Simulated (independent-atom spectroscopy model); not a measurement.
**Ba₂LuCu₃O₆: electron backscattering and penetration**

Material: Ba₂LuCu₃O₆, density 7.003 g/cm³ (from a cell in the Crystallography Open Database). Simulated by single-scattering Monte Carlo in a thick homogeneous target (6000 tracks per energy, so values carry statistical noise): Dirac partial-wave elastic cross sections of free atoms and continuous slowing down by the Joy-Luo formula, without straggling or secondary electrons. Tracks are followed down to 3 % of the beam energy or 100 eV, whichever is larger.

Input settings:

```yaml
task: "sem"
elements: ["Ba", "Lu", "Cu", "O"]
counts: [2, 1, 3, 6]
density: 7.003   # g/cm^3
beam_energy: [2, 5, 25]   # keV
tilt: 60   # deg
```

Beam tilt 60° from the normal.

| beam (keV) | backscatter coefficient | mean exit energy / beam energy | depth holding 99 % of tracks (nm) | median deposition depth (nm) | radius holding 90 % of exits (nm) |
| --- | --- | --- | --- | --- | --- |
| 2 | 0.51 | 0.73 | 36 | 7.7 | 22 |
| 5 | 0.52 | 0.77 | 140 | 32 | 80 |
| 25 | 0.56 | 0.80 | 1800 | 460 | 1000 |

Run: 0.79 s of CPU time on 1 thread of Intel(R) Xeon(R) Processor @ 2.60GHz (shared host), peak memory 0.87 GiB.
